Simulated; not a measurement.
ZrO₂:
```cif
data_O4Zr2
_chemical_formula_sum 'Zr2 O4'
_space_group_name_H-M_alt 'P42/nmc :1'
_space_group_IT_number 137
_space_group_name_Hall 'P 4n 2n -1n'
_cell_length_a 3.62080
_cell_length_b 3.62080
_cell_length_c 5.28381
_cell_angle_alpha 90.000
_cell_angle_beta 90.000
_cell_angle_gamma 90.000
loop_
_space_group_symop_operation_xyz
  'x, y, z'
  '-y+1/2, x+1/2, z+1/2'
  '-x, -y, z'
  'y+1/2, -x+1/2, z+1/2'
  'x+1/2, -y+1/2, -z+1/2'
  '-y, -x, -z'
  '-x+1/2, y+1/2, -z+1/2'
  'y, x, -z'
  '-x+1/2, -y+1/2, -z+1/2'
  'y, -x, -z'
  'x+1/2, y+1/2, -z+1/2'
  '-y, x, -z'
  '-x, y, z'
  'y+1/2, x+1/2, z+1/2'
  'x, -y, z'
  '-y+1/2, -x+1/2, z+1/2'
loop_
_atom_site_label
_atom_site_type_symbol
_atom_site_symmetry_multiplicity
_atom_site_Wyckoff_symbol
_atom_site_fract_x
_atom_site_fract_y
_atom_site_fract_z
_atom_site_occupancy
Zr1 Zr 2 a 0.00000 0.00000 0.00000 1
O1 O 4 d 0.50000 0.00000 0.19256 1
```

Relaxed at zero pressure with PBE (plane waves, PAW).

Task: The volume is lowered by 3 % and shape and atoms relax at that volume. What pressure results, and how do the axes share the change?

Result: 5.3 GPa; a -0.7 %, b -0.7 %, c -1.5 %; the energy rises by 6 meV/atom.

Task: The gap sampled on the k-mesh is 4.05 eV before. And after?

Result: 4.07 eV.

Task: Give the new structure.

Result: 
Space group P4₂/nmc, origin choice 1 (No. 137); a = 3.594 Å, b = 3.594 Å, c = 5.203 Å, α = 90.00°, β = 90.00°, γ = 90.00°

```json
[
 {"atom": "Zr", "site": "2a", "symmetry": "-4m2", "x": "0.0000", "y": "0.0000", "z": "0.0000"},
 {"atom": "O", "site": "4d", "symmetry": "2mm.", "x": "0.5000", "y": "0.0000", "z": "0.1995"}
]
```

The phase is kept; no other phase was compared at this pressure.

Space group P4_2/nmc. This is a known high-temperature phase of the composition, computed here at zero pressure and temperature. The PBE relaxation kept the symmetry of its start; whether a distortion lowers the energy is not shown. No spin polarisation was allowed. Spin–orbit coupling is left out wherever it is not named.

Potentials: the earlier of the program's two PAW sets.
